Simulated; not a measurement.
A relaxed structure of Ti. Space group P6₃/mmc (No. 194), hcp (Mg type). Computed with r2SCAN (plane waves to 500 eV, PAW, scalar-relativistic).

Space group P6₃/mmc (No. 194); a = 2.9359 Å, b = 2.9359 Å, c = 4.6365 Å, α = 90.00°, β = 90.00°, γ = 120.00°

```json
[
 {"atom": "Ti", "site": "2c", "symmetry": "-6m2", "x": "0.3333", "y": "0.6667", "z": "0.2500"}
]
```

- Volume per atom = 17.31 Å³
- Density = 4.59 g/cm³
- Band gap = no gap (metallic)
- Density of states at the Fermi level = about 0.85 states/eV/atom (0.05 eV Fermi–Dirac broadening, 18×18×10 k-mesh)
- Shortest distances = Ti–Ti 2.87 Å
- k-mesh = 18×18×10

Computed without spin polarisation.

The start had only P-1 symmetry, so the hexagonal symmetry arose in the relaxation.

It was reached from a disturbed copy of a I4/mmm (No. 139) cell (AFLOW prototype A_tI2_139_a (A_a)), against which it lies -0.12 eV/atom.
